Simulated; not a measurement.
The start is a generated cell, BaTiO3 built in the AFLOW prototype A3BC_tP5_99_bc_a_b (as in ZrPbO3). The structure is fully relaxed (lattice and positions, P = 0) with PBEsol (plane waves to 420 eV, PAW, scalar-relativistic). The first steps use a coarse 6×6×6 k-mesh.

The start:
```
BaTiO3
1.0
    4.10947     0.00000     0.00000
    0.00000     4.10947     0.00000
    0.00000     0.00000     4.20433
Ba Ti O
1 1 3
Direct
  0.50000   0.50000   0.45170
  0.00000   0.00000   0.00000
  0.50000   0.50000   0.89730
  0.50000   0.00000   0.37850
  0.00000   0.50000   0.37850
```

Problem. By how much does the energy per atom fall from start to end?

Solution. About 2.3 eV/atom.

Problem. Is the relaxed structure metallic? Give its gap.

Solution. Zero (metallic).

Problem. What does it relax into? Give the structure.

Solution. 
```cif
data_BaO3Ti
_chemical_formula_sum 'Ba1 Ti1 O3'
_space_group_name_H-M_alt 'P4mm'
_space_group_IT_number 99
_space_group_name_Hall 'P 4 -2'
_cell_length_a 3.47032
_cell_length_b 3.47032
_cell_length_c 6.28202
_cell_angle_alpha 90.000
_cell_angle_beta 90.000
_cell_angle_gamma 90.000
loop_
_atom_site_label
_atom_site_type_symbol
_atom_site_symmetry_multiplicity
_atom_site_Wyckoff_symbol
_atom_site_fract_x
_atom_site_fract_y
_atom_site_fract_z
_atom_site_occupancy
Ba1 Ba 1 b 0.50000 0.50000 0.54362 1
Ti1 Ti 1 a 0.00000 0.00000 0.12642 1
O1 O 1 b 0.50000 0.50000 0.91503 1
O2 O 2 c 0.00000 0.50000 0.26046 1
```

The space group stays P4mm (No. 99) (the run could not lower it), with 5 atoms in the primitive cell. Final values are on a 13×13×8 k-mesh of the relaxed cell. The start holds a very short contact (Ba–O 1.87 Å). No spin polarisation in the result. No Hubbard U is applied.

The run could not lower the symmetry of its start; a shaken copy of this end point relaxes with PBEsol to R3m (No. 160), 1.10 eV/atom lower.

The first start was generated by placing the elements on the sites of a structure type. A measured structure of BaTiO3 has the same space group, P4mm (No. 99); the sites were not compared with it.
